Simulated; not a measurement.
One stationary structure of Te2Mo. All values below come from r2SCAN (plane waves to 500 eV, PAW, scalar-relativistic).

```xyz
6
Lattice="5.3387 0.0000 0.0000 0.0000 3.7099 0.0000 -2.4444 0.0000 7.1992" Properties=species:S:1:pos:R:3 pbc="T T T"
Mo     2.8226     2.7824     5.1649
Mo     0.0717     0.9275     2.0343
Te     0.0988     2.7824     4.1014
Te     1.2822     2.7824     0.3799
Te     1.6121     0.9275     6.8193
Te     2.7956     0.9275     3.0978
```

Problem. Find the space group and the Wyckoff positions (tolerance 0.01 Å).

Solution. Space group P2₁/m (No. 11); a = 5.3387 Å, b = 3.7099 Å, c = 7.6029 Å, α = 90.00°, β = 108.75°, γ = 90.00°

```
atom  site  symmetry       x       y       z
----  ----  --------  ------  ------  ------
Mo      2e         m  0.1428  0.2500  0.2826
Te      2e         m  0.7207  0.2500  0.4303
Te      2e         m  0.2643  0.7500  0.0528
```

Problem. Give the shortest distances between elements (the closest pairs, up to four, under 3.6 Å).

Solution. Mo–Te 2.76 Å; Te–Te 3.25 Å.

```json
{
 "volume_per_atom": "23.76 Å³",
 "band_gap": "zero (metallic)",
 "Density of states at the Fermi level": "about 0.19 states/eV/atom (0.05 eV Fermi–Dirac broadening, 9×13×7 k-mesh)"
}
```

The final run was done without spin polarisation.

It was reached from a disturbed copy of a P4/nmm (No. 129) cell, against which it lies -0.45 eV/atom.

The first start was generated by a random draw of sites in a space group. The structure is hypothetical. The measured 1T′ form of Te2Mo has the same space group, P2₁/m (No. 11), but is a different structure: its layers hold Mo in distorted octahedra of six Te, with short Mo–Mo contacts, while here each Mo has seven Te neighbours and no Mo lies within 3.6 Å of another. Another known form has space group No. 194.
